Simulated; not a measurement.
An unnamed-code run. Input:

Unnamed-code input:
```yaml
crystal:
  lattice:
    - [-1.655, 1.655, 1.655]
    - [1.655, -1.655, 1.655]
    - [1.655, 1.655, -1.655]
  atoms:
    - { symbol: Ta, position: [0.0, 0.0, 0.0] }
kpoints:
  mp_grid: { grid: [14, 14, 14] }
basis: { xc_grid: 2 }
hamiltonian:
  xc: lda
  pseudopotentials: { paw: { folder: ./paw }, kind: paw }
scf:
  occupations: { method: gaussian, width: 0.1 }
relax:
  f_tol: 0.02
  max_steps: 150
  cell: {}
output: { eigenvalues: true }
```

Output (shortened):

```
Relaxation: its limit of steps is 150 (relax.max_steps)
Pseudopotentials: kind: paw
Pseudopotential: Ta, paw, valence charge 13
Functional definition: SPW92
Crystal: 1 atoms, lattice volume = 18.132 Å³
Basis set: ecut = 420 eV, 369 PW (Γ), exchange–correlation on 40×40×40 points (8 copies of the dense FFT grid, shifted against one another)
Bands: 11, of which v1, the nominal top of the filled ones, is band 7 counted from 1 (6 counted from 0)
Symmetry: 48 space group operations
Space group: Im-3m (ITA 229), of the structure as read, at distance tolerance 2.6e-5 Å
k-points: 104 of 2744
PAW frozen core: Ta, regenerated for the run's functional, and the local potential with it
Initial density: superposition of atomic densities (chi_scale 0.1, normalization cell)
Initial wavefunctions: pseudopotential atomic-orbital guess
Eigensolver: davidson
Functional: x = slater, c = lda
all-band conjugate gradients solve this SCF's bands
SCF 1 converged in 6 iterations: F = -9683.339722 eV  dr2 = 2.80e-10
relax step   1: F+E_penalty+E_count = -9683.33972169 eV  Δ(F+E_penalty+E_count) = +0.000e0 eV  max|allowed force component| = 0.000e0 eV/Å  Δτ_max = 0.0000 Å  P = -10.069 GPa  Ω = 18.132 Å³  (6 SCF iters, dr2 threshold 1.00e-7 eV, accepted)
density extrapolation: transplant  |δρ|_rms = 3.057e-2 e/Å³  SAD shift = 1.499e-1 e/Å³
Crystal: 1 atoms, lattice volume = 15.608 Å³
Basis set: ecut = 420 eV, 321 PW (Γ), exchange–correlation on 40×40×40 points (8 copies of the dense FFT grid, shifted against one another)
Initial density: handed on by an earlier stage of this run
Initial wavefunctions: those handed on with the density
SCF 2 converged in 4 iterations: F = -9683.242920 eV  dr2 = 6.84e-8
relax step   2: F+E_penalty+E_count = -9683.24291989 eV  Δ(F+E_penalty+E_count) = +9.680e-2 eV  max|allowed force component| = 0.000e0 eV/Å  Δτ_max = 0.0000 Å  P = +26.570 GPa  Ω = 15.608 Å³  energy of the carried Pulay correction = +2.768e-4 eV  (4 SCF …
density extrapolation: transplant  |δρ|_rms = 3.014e-2 e/Å³  SAD shift = 1.080e-1 e/Å³
Crystal: 1 atoms, lattice volume = 17.361 Å³
the search or the solves at the SCF's close seem to have found levels that the self-consistency loop had missed (the run counts 1) …
SCF 3 converged in 6 iterations: F = -9683.368083 eV  dr2 = 2.60e-12
relax step   3: F+E_penalty+E_count = -9683.36808265 eV  Δ(F+E_penalty+E_count) = -2.836e-2 eV  max|allowed force component| = 0.000e0 eV/Å  Δτ_max = 0.0000 Å  P = -1.384 GPa  Ω = 17.361 Å³  energy of the carried Pulay correction = +8.042e-5 eV  (6 SCF iters, accepted)
density extrapolation: transplant  |δρ|_rms = 3.054e-2 e/Å³  SAD shift = 6.627e-3 e/Å³
Crystal: 1 atoms, lattice volume = 17.244 Å³
SCF 4 converged in 3 iterations: F = -9683.368569 eV  dr2 = 3.24e-9
relax step   4: F+E_penalty+E_count = -9683.36856928 eV  Δ(F+E_penalty+E_count) = -4.866e-4 eV  max|allowed force component| = 0.000e0 eV/Å  Δτ_max = 0.0000 Å  P = +0.092 GPa  Ω = 17.244 Å³  energy of the carried Pulay correction = +9.291e-5 eV  (3 SCF iters, …
density extrapolation: transplant  |δρ|_rms = 3.053e-2 e/Å³  SAD shift = 4.118e-4 e/Å³
Crystal: 1 atoms, lattice volume = 17.251 Å³
SCF 5 converged in 2 iterations: F = -9683.368571 eV  dr2 = 6.82e-10
relax step   5: F+E_penalty+E_count = -9683.36857058 eV  Δ(F+E_penalty+E_count) = -1.295e-6 eV  max|allowed force component| = 0.000e0 eV/Å  Δτ_max = 0.0000 Å  P =  0.000 GPa  Ω = 17.251 Å³  energy of the carried Pulay correction = +9.213e-5 eV  (2 SCF iters, …
Crystal: 1 atoms, lattice volume = 17.251 Å³
Initial wavefunctions: pseudopotential atomic-orbital guess (no wavefunctions were taken with the density)
SCF 6 converged in 4 iterations: F = -9683.368482 eV  dr2 = 2.33e-12
relax step   6: F+E_penalty+E_count = -9683.36848177 eV  Δ(F+E_penalty+E_count) = +8.881e-5 eV  max|allowed force component| = 0.000e0 eV/Å  Δτ_max = 0.0000 Å  P = -0.002 GPa  Ω = 17.251 Å³  stress off target by 1.76e-3 GPa  SCF on the basis re-selected at …
SCF converged after 4 iterations
Stability not checked: this state was not tested for a lower state beside it, because too few of the mixer's solves of this state at the end of the SCF gave a …
Free energy (F): -9683.368482 eV
Harris-Foulkes:  -9683.368482 eV  (|F-HF|=0.00e0)
Internal energy: -9683.362786 eV  (E = F + TS)
E sigma→0 (E₀):  -9683.365634 eV
Entropy (-TS):   -0.005695 eV (-5.695 meV/atom)
Fermi energy:    19.049452 eV
--- Per-component energies (eV) ---
  E_band       = -97.154634
  E_kinetic    = 395.688751
  E_local      = -528.143205  (includes V_loc(G=0)·N_el)
  E_nonlocal   = -5.844820
  E_hartree    = 191.864241
  E_xc         = -319.227204
  E_vxc        = -234.965309  (∫ρ·V_xc dr)
  E_paw        = -8057.759298  (= ΣΔE_a)
  E_vpaw       = -107.618656  (= ΣTr[D̂ρ^β])
  E_aug_tail   = 0.000100  (compensation charges beyond the density's cutoff)
  E_ewald      = -1360.200349
  E_core_change = 0.258997  (= ΣΔE_core)
  E_smearing   = -0.005695  (= −TS)
  E_closure    = 0.000000  (closes the sum)
  Σ components = -9683.368482   (vs F -9683.368482, Δ=0.00e0)
--- Forces (eV/Å), atoms counted from 1 ---
  atom   1  Ta     0.00000000     0.00000000     0.00000000
  max |Σ_I F_I| component: 0.0 eV/Å
--- Stress (GPa, compression-positive) ---
       -0.001755       0.000000       0.000000
        0.000000      -0.001755       0.000000
        0.000000       0.000000      -0.001755
  P = ⅓ Tr σ = -0.0018 GPa (-0.018 kbar)
  The stress holds the Pulay correction. Without it, at fixed plane waves, as pw.x and ABINIT print it: P = -0.0198 GPa
  The stress includes an estimate of the error left by incomplete SCF convergence (largest component 0.0001 GPa).
--- Band table (eV; the first three rows and the last of 104) ---
  k-point 0: bands = ["-47.9027", "-13.7536", "-13.7536", "-13.7536", "11.0384", "19.7483", "19.7483", "19.7483", "23.1636", "23.1636", "33.9296"]
  k-point 1: bands = ["-47.8958", "-13.8276", "-13.7762", "-13.7541", "11.2788", "19.5928", "19.7030", "19.9848", "22.9128", "23.1634", "34.1464"]
  k-point 2: bands = ["-47.8764", "-14.0308", "-13.8389", "-13.7555", "11.9547", "19.1872", "19.4914", "20.6819", "22.5141", "23.1847", "34.6253"]
  k-point 103: bands = ["-47.6580", "-14.6988", "-14.6988", "-14.6988", "15.0032", "15.0032", "26.2236", "26.2236", "26.2236", "28.1336", "28.1336"]
  band table: 11 of 11 bands, residual norms ≤ 1.0e-3 eV
--- Relaxed structure (5 steps of the walk, 4 accepted, 1 SCFs on fresh bases) ---
  F+E_penalty+E_count = -9683.36848177 eV   max|allowed force component| = 0.000e0 eV/Å   (the final SCF, on the basis selected at the relaxed cell)
to start a new deck from the relaxed geometry:
  cell:  # Å, volume = 17.2511 Å³
    - [-1.6277419144792762, 1.6277419144792762, 1.6277419144792762]
    - [1.6277419144792762, -1.6277419144792762, 1.6277419144792762]
    - [1.6277419144792762, 1.6277419144792762, -1.6277419144792762]
  atoms:
    - { symbol: Ta, position: [0.0, 0.0, 0.0] }
```

Cost: around 10 core-seconds (rough) on shared cores.

Symmetry was held in the LDA relaxation. The run is not spin-polarised. Scalar-relativistic: spin–orbit coupling is off unless named, which matters more the heavier the elements.

Potentials: the earlier of the program's two PAW sets. The files were generated under PBE; for other functionals the program regenerates the frozen cores, and for LDA and PBEsol the local potential too.

The unnamed code is a plane-wave DFT program.
